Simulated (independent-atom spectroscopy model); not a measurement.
Calculated with the Sherman equation for a thick sample under monochromatic light: primary fluorescence only, ideal detector. Only a fixed set of main lines is modelled (Kα, Kβ; from Sc Lℓ, Lη, Lα, Lβ1-4,6,15, Lγ1-3; from Gd Mα and Mβ, which are rough), and Siegbahn partners within 80 eV are merged at their weighted mean. Lines under 1 keV or 0.3 % are left out. Conditions: 20.216 keV photons, incidence 30°, take-off 60° from the surface.

Q: Which composition gives this spectrum?

| energy (keV) | relative intensity |
| --- | --- |
| 1.522 | 1.8 |
| 2.347 | 2.6 |
| 2.444 | 1.6 |
| 6.545 | 2.1 |
| 7.411 | 57.8 |
| 7.580 | 0.99 |
| 8.313 | 8.7 |
| 8.402 | 43.1 |
| 8.456 | 0.74 |
| 8.537 | 12.0 |
| 8.757 | 12.7 |
| 9.184 | 5.8 |
| 9.780 | 6.9 |
| 10.121 | 4.2 |
| 10.450 | 12.0 |
| 10.551 | 100.0 |
| 11.349 | 1.9 |
| 12.142 | 1.8 |
| 12.307 | 7.5 |
| 12.614 | 83.5 |
| 12.620 | 28.1 |
| 12.794 | 8.6 |
| 14.765 | 18.3 |
| 15.097 | 2.2 |
| 15.216 | 2.5 |

A. Yb₂Pb₃
B. YbPb₃
C. YbPb
D. Yb₅Pb₃

A: D. Assignments: 1.522 Yb Mα1,2, 2.347 Pb Mα1,2, 2.444 Pb Mβ, 6.545 Yb Lℓ, 7.411 Yb Lα1,2, 7.580 Yb Lη, 8.313 Yb Lβ4, 8.402 Yb Lβ1, 8.456 Yb Lβ6, 8.537 Yb Lβ3, 8.757 Yb Lβ2,15, 9.184 Pb Lℓ, 9.780 Yb Lγ1, 10.121 Yb Lγ2,3, 10.450 Pb Lα2, 10.551 Pb Lα1, 11.349 Pb Lη, 12.142 Pb Lβ6, 12.307 Pb Lβ4, 12.614 Pb Lβ1, 12.620 Pb Lβ2,15, 12.794 Pb Lβ3, 14.765 Pb Lγ1, 15.097 Pb Lγ2, 15.216 Pb Lγ3. In a thick sample the intensity ratios also depend on absorption in the matrix, so the composition follows only by matching a full calculation.
